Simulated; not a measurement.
A run. Input:

Input:
```yaml
crystal:
  lattice:
    - [2.8565591713, 0.0, 0.0]
    - [-1.4282795857, 2.4738528098, 0.0]
    - [0.0, 0.0, 4.0797244409]
  atoms:
    - { symbol: Ga, position: [0.6666666667, 0.3333333333, 0.5] }
    - { symbol: Tc, position: [0.3333333333, 0.6666666667, 0.0] }
kpoints:
  mp_grid: { grid: [16, 16, 10] }
hamiltonian:
  xc: r2scan
  pseudopotentials: { kind: paw }
scf:
  occupations: { method: gaussian, width: 0.1 }
relax:
  f_tol: 0.01
  max_steps: 60
  cell: { stress_tol: 0.015 }
output: { eigenvalues: true }
```

Output (shortened):

```
Pseudopotential: Ga, paw, valence charge 13
Pseudopotential: Tc, paw, valence charge 15
Functional definition: r2SCAN
Crystal: 2 atoms, lattice volume = 28.830 Å³
Basis set: ecut = 500 eV, 723 PW (Γ), exchange–correlation on 96×96×120 points (64 copies of the dense FFT grid, shifted against one another)
Bands: 18, of which v1, the nominal top of the filled ones, is band 14 counted from 1 (13 counted from 0)
Symmetry: 12 space group operations
Space group: P-6m2 (ITA 187), of the structure as read, at distance tolerance 3.1e-5 Å
k-points: 180 of 2560 (time reversal used)
iter 1 solved again at ethr=2.86e-3 eV; its pass at ethr=3.10e-3 eV (dr2=8.01e-1 eV) is discarded
SCF iter   1: F=—  HF=-9200.222101 eV  |F-HF|=—  |Δ(HF+E_count)|=         —  Δρ=4.50e-2  dr2=8.01e-1  dr2_τ=2.26e-2  ethr=2.86e-3  ⟨swp⟩=1.0  Hψ=18221  notcnv=0
preconditioner: auto → none
SCF iter   2: F=—  HF=-9200.114150 eV  |F-HF|=—  |Δ(HF+E_count)|=   1.08e-1  Δρ=2.88e-2  dr2=3.51e-1  dr2_τ=4.23e-3  ethr=2.86e-3  ⟨swp⟩=2.0  Hψ=3940  notcnv=0
SCF iter   3: F=—  HF=-9200.090356 eV  |F-HF|=—  |Δ(HF+E_count)|=   2.38e-2  Δρ=1.74e-2  dr2=1.22e-1  dr2_τ=1.97e-2  ethr=1.25e-3  ⟨swp⟩=2.3  Hψ=6114  notcnv=0
SCF iter   4: F=—  HF=-9200.054607 eV  |F-HF|=—  |Δ(HF+E_count)|=   3.57e-2  Δρ=5.12e-3  dr2=1.64e-2  dr2_τ=2.98e-3  ethr=4.34e-4  ⟨swp⟩=2.7  Hψ=7107  notcnv=0
SCF iter   5: F=—  HF=-9200.051704 eV  |F-HF|=—  |Δ(HF+E_count)|=   2.90e-3  Δρ=2.34e-3  dr2=8.20e-4  dr2_τ=1.34e-4  ethr=5.86e-5  ⟨swp⟩=2.4  Hψ=5138  notcnv=0
SCF iter   6: F=—  HF=-9200.052030 eV  |F-HF|=—  |Δ(HF+E_count)|=   3.25e-4  Δρ=7.28e-4  dr2=1.45e-4  dr2_τ=5.06e-5  ethr=2.93e-6  ⟨swp⟩=2.0  Hψ=5565  notcnv=0
SCF iter   7: F=—  HF=-9200.051999 eV  |F-HF|=—  |Δ(HF+E_count)|=   3.08e-5  Δρ=1.41e-4  dr2=6.19e-6  dr2_τ=1.04e-6  ethr=5.19e-7  ⟨swp⟩=2.0  Hψ=5513  notcnv=0
SCF iter   8: F=—  HF=-9200.051996 eV  |F-HF|=—  |Δ(HF+E_count)|=   2.67e-6  Δρ=3.90e-5  dr2=3.66e-7  dr2_τ=1.44e-7  ethr=2.21e-8  ⟨swp⟩=2.8  Hψ=5489  notcnv=0
SCF iter   9: F=-9200.051996 eV  HF=-9200.051996 eV  |F-HF|=1.37e-8  |Δ(HF+E_count)|=   1.93e-8  Δρ=9.38e-6  dr2=2.40e-8  dr2_τ=2.65e-9  ethr=3.57e-10  ⟨swp⟩=5.1  Hψ=14435  notcnv=0
SCF 1 converged in 9 iterations: F = -9200.051996 eV  dr2 = 2.40e-8
relax step   1: F+E_penalty+E_count = -9200.05199637 eV  Δ(F+E_penalty+E_count) = +0.000e0 eV  max|allowed force component| = 3.238e-17 eV/Å  Δτ_max = 0.0000 Å  P = +0.026 GPa  Ω = 28.830 Å³  (9 SCF iters, dr2 threshold 1.00e-7 eV, accepted)
Crystal: 2 atoms, lattice volume = 28.783 Å³
iter 1 solved again at ethr=2.02e-7 eV; its pass at ethr=3.10e-3 eV (dr2=5.65e-5 eV) is discarded
SCF iter   1: F=—  HF=-9200.051714 eV  |F-HF|=—  |Δ(HF+E_count)|=         —  Δρ=6.25e-4  dr2=8.04e-5  dr2_τ=1.24e-3  ethr=2.02e-7  ⟨swp⟩=3.0  Hψ=17999  notcnv=0
preconditioner: auto → none
SCF iter   2: F=—  HF=-9200.052454 eV  |F-HF|=—  |Δ(HF+E_count)|=   7.40e-4  Δρ=3.30e-4  dr2=1.19e-5  dr2_τ=7.88e-6  ethr=2.02e-7  ⟨swp⟩=2.0  Hψ=5786  notcnv=0
SCF iter   3: F=—  HF=-9200.052456 eV  |F-HF|=—  |Δ(HF+E_count)|=   1.43e-6  Δρ=1.91e-4  dr2=3.70e-6  dr2_τ=3.08e-7  ethr=4.24e-8  ⟨swp⟩=2.2  Hψ=4167  notcnv=0
SCF iter   4: F=—  HF=-9200.052458 eV  |F-HF|=—  |Δ(HF+E_count)|=   2.04e-6  Δρ=1.07e-4  dr2=3.94e-6  dr2_τ=6.65e-7  ethr=1.32e-8  ⟨swp⟩=2.9  Hψ=5694  notcnv=0
SCF iter   5: F=-9200.052457 eV  HF=-9200.052457 eV  |F-HF|=7.85e-8  |Δ(HF+E_count)|=   3.70e-7  Δρ=2.13e-5  dr2=1.05e-7  dr2_τ=1.62e-8  ethr=7.14e-10  ⟨swp⟩=3.2  Hψ=13237  notcnv=0
SCF 2 converged in 5 iterations: F = -9200.052457 eV  dr2 = 1.05e-7
relax step   2: F+E_penalty+E_count = -9200.05245711 eV  Δ(F+E_penalty+E_count) = -4.607e-4 eV  max|allowed force component| = 1.064e-16 eV/Å  Δτ_max = 0.0000 Å  P = +0.259 GPa  Ω = 28.783 Å³  energy of the carried Pulay correction = +2.186e-5 eV  (5 SCF …
Crystal: 2 atoms, lattice volume = 28.896 Å³
iter 1 solved again at ethr=1.27e-7 eV; its pass at ethr=3.10e-3 eV (dr2=3.55e-5 eV) is discarded
SCF iter   1: F=—  HF=-9200.051600 eV  |F-HF|=—  |Δ(HF+E_count)|=         —  Δρ=4.10e-4  dr2=3.28e-5  dr2_τ=9.34e-4  ethr=1.27e-7  ⟨swp⟩=3.0  Hψ=17736  notcnv=0
preconditioner: auto → none
SCF iter   2: F=—  HF=-9200.052269 eV  |F-HF|=—  |Δ(HF+E_count)|=   6.69e-4  Δρ=1.53e-4  dr2=3.48e-6  dr2_τ=1.52e-6  ethr=1.17e-7  ⟨swp⟩=2.0  Hψ=5787  notcnv=0
SCF iter   3: F=—  HF=-9200.052270 eV  |F-HF|=—  |Δ(HF+E_count)|=   1.49e-6  Δρ=9.79e-5  dr2=3.30e-6  dr2_τ=5.53e-7  ethr=1.24e-8  ⟨swp⟩=2.9  Hψ=5696  notcnv=0
SCF iter   4: F=—  HF=-9200.052270 eV  |F-HF|=—  |Δ(HF+E_count)|=   2.62e-7  Δρ=5.60e-5  dr2=7.32e-7  dr2_τ=1.67e-7  ethr=1.18e-8  ⟨swp⟩=2.0  Hψ=4041  notcnv=0
SCF iter   5: F=-9200.052270 eV  HF=-9200.052270 eV  |F-HF|=1.92e-8  |Δ(HF+E_count)|=   3.51e-8  Δρ=2.08e-5  dr2=4.39e-8  dr2_τ=4.19e-9  ethr=7.14e-10  ⟨swp⟩=2.9  Hψ=12636  notcnv=0
SCF 3 converged in 5 iterations: F = -9200.052270 eV  dr2 = 4.39e-8
relax step   3: F+E_penalty+E_count = -9200.05227025 eV  Δ(F+E_penalty+E_count) = +1.869e-4 eV  max|allowed force component| = 6.476e-17 eV/Å  Δτ_max = 0.0000 Å  P = -0.621 GPa  Ω = 28.896 Å³  energy of the carried Pulay correction = -3.805e-5 eV  (5 SCF …
Crystal: 2 atoms, lattice volume = 28.814 Å³
iter 1 solved again at ethr=4.65e-8 eV; its pass at ethr=3.10e-3 eV (dr2=1.30e-5 eV) is discarded
SCF iter   1: F=—  HF=-9200.052191 eV  |F-HF|=—  |Δ(HF+E_count)|=         —  Δρ=2.21e-4  dr2=1.08e-5  dr2_τ=3.90e-4  ethr=4.65e-8  ⟨swp⟩=3.0  Hψ=17270  notcnv=0
preconditioner: auto → none
SCF iter   2: F=—  HF=-9200.052492 eV  |F-HF|=—  |Δ(HF+E_count)|=   3.00e-4  Δρ=7.33e-5  dr2=1.62e-6  dr2_τ=6.81e-7  ethr=3.86e-8  ⟨swp⟩=2.0  Hψ=5788  notcnv=0
SCF iter   3: F=—  HF=-9200.052493 eV  |F-HF|=—  |Δ(HF+E_count)|=   1.12e-6  Δρ=6.45e-5  dr2=2.09e-6  dr2_τ=4.00e-7  ethr=5.79e-9  ⟨swp⟩=3.0  Hψ=5920  notcnv=0
SCF iter   4: F=—  HF=-9200.052492 eV  |F-HF|=—  |Δ(HF+E_count)|=   3.67e-7  Δρ=2.47e-5  dr2=7.84e-8  dr2_τ=1.12e-8  ethr=5.79e-9  ⟨swp⟩=2.0  Hψ=3992  notcnv=0
SCF iter   5: F=—  HF=-9200.052492 eV  |F-HF|=—  |Δ(HF+E_count)|=   5.28e-8  Δρ=7.92e-6  dr2=8.43e-9  dr2_τ=4.15e-10  ethr=2.80e-10  ⟨swp⟩=2.0  Hψ=4883  notcnv=0
SCF iter   6: F=—  HF=-9200.052492 eV  |F-HF|=—  |Δ(HF+E_count)|=   4.19e-9  Δρ=2.37e-6  dr2=1.10e-9  dr2_τ=2.52e-10  ethr=3.01e-11  ⟨swp⟩=2.0  Hψ=4939  notcnv=0
SCF iter   7: F=—  HF=-9200.052492 eV  |F-HF|=—  |Δ(HF+E_count)|=  3.24e-10  Δρ=3.41e-7  dr2=1.58e-11  dr2_τ=1.57e-12  ethr=3.94e-12  ⟨swp⟩=2.1  Hψ=4296  notcnv=0
SCF iter   8: F=-9200.052492 eV  HF=-9200.052492 eV  |F-HF|=1.82e-12  |Δ(HF+E_count)|=  1.27e-11  Δρ=7.13e-8  dr2=1.45e-12  dr2_τ=4.10e-13  ethr=1.00e-12  ⟨swp⟩=5.2  Hψ=13989  notcnv=0
SCF 4 converged in 8 iterations: F = -9200.052492 eV  dr2 = 1.45e-12
relax step   4: F+E_penalty+E_count = -9200.05249244 eV  Δ(F+E_penalty+E_count) = -3.533e-5 eV  max|allowed force component| = 5.782e-17 eV/Å  Δτ_max = 0.0000 Å  P = +0.000 GPa  Ω = 28.814 Å³  energy of the carried Pulay correction = +5.059e-6 eV  (8 SCF iters, accepted)
Crystal: 2 atoms, lattice volume = 28.814 Å³
iter 1 solved again at ethr=3.70e-9 eV; its pass at ethr=3.10e-3 eV (dr2=1.04e-6 eV) is discarded
SCF iter   1: F=—  HF=-9200.052480 eV  |F-HF|=—  |Δ(HF+E_count)|=         —  Δρ=5.05e-5  dr2=1.74e-8  dr2_τ=3.35e-8  ethr=3.70e-9  ⟨swp⟩=4.0  Hψ=24303  notcnv=0
preconditioner: auto → none
SCF iter   2: F=—  HF=-9200.052482 eV  |F-HF|=—  |Δ(HF+E_count)|=   2.69e-6  Δρ=2.52e-5  dr2=4.40e-9  dr2_τ=3.10e-8  ethr=6.22e-11  ⟨swp⟩=2.4  Hψ=5225  notcnv=0
SCF iter   3: F=—  HF=-9200.052483 eV  |F-HF|=—  |Δ(HF+E_count)|=   9.33e-7  Δρ=2.06e-6  dr2=2.75e-9  dr2_τ=3.85e-10  ethr=1.57e-11  ⟨swp⟩=2.2  Hψ=5092  notcnv=0
SCF iter   4: F=—  HF=-9200.052483 eV  |F-HF|=—  |Δ(HF+E_count)|=  3.15e-10  Δρ=4.57e-7  dr2=1.57e-11  dr2_τ=7.07e-12  ethr=9.84e-12  ⟨swp⟩=2.1  Hψ=3985  notcnv=0
SCF iter   5: F=-9200.052483 eV  HF=-9200.052483 eV  |F-HF|=7.28e-12  |Δ(HF+E_count)|=  1.27e-10  Δρ=1.42e-7  dr2=1.29e-12  dr2_τ=8.42e-13  ethr=1.00e-12  ⟨swp⟩=5.2  Hψ=13843  notcnv=0
SCF 5 converged in 5 iterations: F = -9200.052483 eV  dr2 = 1.29e-12
relax step   5: F+E_penalty+E_count = -9200.05248313 eV  Δ(F+E_penalty+E_count) = +9.306e-6 eV  max|allowed force component| = 1.156e-16 eV/Å  Δτ_max = 0.0000 Å  P = +0.000 GPa  Ω = 28.814 Å³  stress off target by 1.30e-3 GPa  SCF on the basis re-selected at …
basis re-selected at this cell: Δ(F+E_penalty+E_count) = +9.306e-6 eV, ΔP = +0.000 GPa vs the last step
the relaxation is at rest under the 12 symmetry operations that the run kept from its start: a minimum is not shown …
SCF converged after 5 iterations
Stability not checked: this state was not tested for a lower state beside it, because too few of the mixer's solves of this state at the end of the SCF gave a …
Free energy (F): -9200.052483 eV
Harris-Foulkes:  -9200.052483 eV  (|F-HF|=7.28e-12)
Internal energy: -9200.042435 eV  (E = F + TS)
E sigma→0 (E₀):  -9200.047459 eV
Entropy (-TS):   -0.010048 eV (-5.024 meV/atom)
Fermi energy:    17.620747 eV
--- Per-component energies (eV) ---
  E_band       = -69.516066
  E_kinetic    = 740.597877
  E_local      = -2796.194164  (includes V_loc(G=0)·N_el)
  E_nonlocal   = 710.375600
  E_hartree    = 1091.983889
  E_xc         = -297.776554
  E_vxc        = -393.239851  (∫ρ·V_xc dr)
  E_paw        = -5296.859445  (= ΣΔE_a)
  E_vpaw       = -540.881040  (= ΣTr[D̂ρ^β])
  E_aug_tail   = -0.000068  (compensation charges beyond the density's cutoff)
  E_vtau       = 25.857801  (kinetic-family band-sum trace: ∫τ·v_τ [+ j·A + Jᵃ·Aᵃ] dr)
  E_ewald      = -3351.272957
  E_core_change = -0.896612  (= ΣΔE_core)
  E_smearing   = -0.010048  (= −TS)
  E_closure    =  0.000000  (closes the sum)
  Σ components = -9200.052483   (vs F -9200.052483, Δ=0.00e0)
  [band-id]    e_kinetic+e_local+e_nonlocal+2·e_hartree+e_vxc+e_vpaw+e_augmentation_tail+e_vtau = -69.516068   (vs E_band -69.516066, Δ=-1.45e-6)
--- Forces (eV/Å), atoms counted from 1 ---
  atom   1  Ga     0.00000000     0.00000000     0.00000000
  atom   2  Tc     0.00000000     0.00000000     0.00000000
  max |Σ_I F_I| component: 1.76e-16 eV/Å
--- Stress (GPa, compression-positive) ---
       -0.000233       0.000000       0.000000
        0.000000      -0.000233       0.000000
        0.000000       0.000000       0.001301
  P = ⅓ Tr σ = 0.0003 GPa (0.003 kbar)
--- Band table (eV; the first three rows and the last of 180) ---
  k-point 0: bands = ["-51.0959", "-22.4286", "-22.0287", "-22.0287", "2.4007", "2.4398", "2.4398", "2.6593", "2.6593", "6.1528", "13.3624", "16.2902", "16.2902", "16.4061", "18.4621", "18.4621", "24.2526", "31.1727"]
  k-point 1: bands = ["-51.0958", "-22.4304", "-22.0287", "-22.0287", "2.4037", "2.4388", "2.4388", "2.6596", "2.6596", "6.2623", "13.2125", "16.1867", "16.3022", "16.3022", "18.4423", "18.4423", "24.7233", "31.1662"]
  k-point 2: bands = ["-51.0957", "-22.4351", "-22.0286", "-22.0286", "2.4113", "2.4363", "2.4363", "2.6602", "2.6602", "6.5786", "12.7372", "15.7667", "16.3345", "16.3345", "18.3903", "18.3903", "25.8987", "31.0957"]
  k-point 179: bands = ["-50.9871", "-22.5592", "-22.4730", "-22.3144", "2.4790", "2.4971", "2.5283", "2.5621", "2.6523", "12.2326", "13.4932", "14.6984", "15.8734", "16.8325", "17.4869", "21.8644", "22.2154", "23.3487"]
--- Relaxed structure (4 steps of the walk, 3 accepted, 1 SCFs on fresh bases) ---
  F+E_penalty+E_count = -9200.05248313 eV   max|allowed force component| = 1.156e-16 eV/Å   (the final SCF, on the basis selected at the relaxed cell)
  cell:  # Å, volume = 28.8142 Å³
    - [2.848890125346066, 2.8790015059573655e-11, -1.135562367328118e-19]
    - [-1.4244450626979657, 2.4672112211259316, 0.0]
    - [-1.6218048590284428e-19, 0.0, 4.099442088187429]
  atoms:
    - { symbol: Ga, position: [0.6666666666666666, 0.3333333333333333, 0.5000000000000001] }
    - { symbol: Tc, position: [0.33333333333333337, 0.6666666666666667, 0.0] }
```

Cost: very roughly 80 core-seconds on shared cores.

The first step of the workflow began from a Materials Project structure, measured or hypothetical; the Crystallography Open Database copy checked does not list it. With Ga and Tc taken as one species the cell has the higher symmetry P6_3/mmc, so it may be an ordered model of a mixed-site phase. Whether it is the stable phase at ambient conditions was not checked. The r²SCAN relaxation kept the symmetry of its start; whether a distortion lowers the energy is not shown. The run is not spin-polarised. Spin–orbit coupling is left out wherever it is not named.

Potentials: the later of the program's two PAW sets.

The program is a plane-wave DFT code.
